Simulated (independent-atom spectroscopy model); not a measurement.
**TiPd: calculated X-ray and electron spectroscopy data**

Density 7.968 g/cm³ (from a cell in the Crystallography Open Database); formula mass 154 g/mol; mass fractions Ti 31.0 %, Pd 69.0 %.

**X-ray fluorescence.** Simulated primary fluorescence of a thick homogeneous sample (Sherman equation, xraylib cascade cross sections); no secondary enhancement or detector response. Only a fixed set of main lines is modelled (Kα, Kβ; from Sc Lℓ, Lη, Lα, Lβ1-4,6,15, Lγ1-3; from Gd Mα and Mβ, which are rough), and Siegbahn partners within 80 eV are merged at their weighted mean. Lines under 1 keV or 0.3 % are left out.

Conditions: 22.163 keV photons, incidence 30°, take-off 60° from the surface.

```
energy (keV)  assignment  relative intensity  depth (μm)
       2.503       Pd Lℓ                 1.1         1.6
       2.660       Pd Lη                0.35         1.8
       2.838    Pd Lα1,2                38.8         2.1
       2.990      Pd Lβ1                15.5         2.4
       3.062    Pd Lβ3,4                10.2         2.5
       3.087      Pd Lβ6                0.33         2.6
       3.172   Pd Lβ2,15                 4.1         2.8
       3.329      Pd Lγ1                0.62         1.2
       3.553    Pd Lγ2,3                0.71         1.0
       4.509    Ti Kα1,2               100.0         1.6
       4.932    Ti Kβ1,3                16.2         2.0
```

The depth is the 1/e sampling depth of each line in this geometry.

**Electron mean free paths.** Calculated: TPP-2M for λ, Dirac partial waves of free atoms for elastic scattering, and the effective attenuation length L = λ(1 − 0.738 ω), ω being the single-scattering albedo. The TPP-2M gap parameter is set to 0, which shortens the paths if the solid is an insulator. Both formulas are extrapolated above 2 keV.

TPP-2M valence count per formula unit: 14; free-electron plasmon energy 24.5 eV.

| energy (eV) | inelastic λ (nm) | elastic (nm) | transport (nm) | albedo | attenuation length (nm) |
| --- | --- | --- | --- | --- | --- |
| 120 | 0.490 | 0.247 | 0.641 | 0.433 | 0.333 |
| 200 | 0.601 | 0.333 | 0.907 | 0.398 | 0.424 |
| 700 | 1.32 | 0.647 | 2.77 | 0.322 | 1.00 |
| 1000 | 1.71 | 0.779 | 4.22 | 0.288 | 1.35 |
| 1200 | 1.96 | 0.859 | 5.32 | 0.269 | 1.57 |
| 1400 | 2.21 | 0.934 | 6.47 | 0.254 | 1.79 |
| 2000 | 2.91 | 1.14 | 10.4 | 0.219 | 2.44 |
| 7740 | 8.80 | 2.69 | 76.1 | 0.104 | 8.12 |

**Photoelectron survey.** Simulated without chemical shifts from Dirac-Slater cross sections, dipole angular factors and TPP-2M paths; analyser transmission is flat. The TPP-2M gap parameter is set to 0, which shortens the paths if the solid is an insulator. Listed are full shells bound by more than 14 eV, with kinetic energy above 150 eV and area above 1 % of the strongest (a doublet is listed only if both partners pass the cuts on binding and kinetic energy, and then whole if its stronger partner passes 1 %); Auger lines and the 2s levels of N, O and F are left out, and shallow levels are bands in real solids.

Conditions: photon energy 1486.7 eV, 60° between source and analyser.

```
binding energy (eV)  assignment  relative intensity
               32.6       Ti 3p                10.4
               50.9    Pd 4p3/2                16.1
               55.7    Pd 4p1/2                 8.3
               58.7       Ti 3s                 6.2
               87.1       Pd 4s                 7.7
              335.2    Pd 3d5/2               100.0
              340.5    Pd 3d3/2                68.9
              453.8    Ti 2p3/2                50.6
              460.2    Ti 2p1/2                26.0
              532.3    Pd 3p3/2                73.6
              559.9    Pd 3p1/2                36.0
              560.9       Ti 2s                31.1
              671.6       Pd 3s                25.1
```

**Photon attenuation.** Computed as the mass-weighted sum of elemental attenuation coefficients from the Elam tables.

```
hν (keV)  μ/ρ (cm²/g)  half-value layer (mm)  photo (%)  coherent (%)  incoherent (%)
   17.48        24.13                 0.0361       95.2           4.4             0.4
      30        25.44                 0.0342       97.6           2.0             0.4
    41.7        10.56                 0.0824       96.0           2.9             1.1
    53.3        5.452                  0.160       94.0           3.8             2.2
   59.54        4.044                  0.215       92.7           4.2             3.0
      80        1.836                  0.474       87.7           5.6             6.7
   122.1       0.6369                   1.37       74.1           7.7            18.2
   140.5       0.4642                   1.87       67.4           8.2            24.4
     454      0.09461                   9.19       12.1           4.3            83.5
   661.7      0.07408                   11.7        6.1           2.6            91.2
```
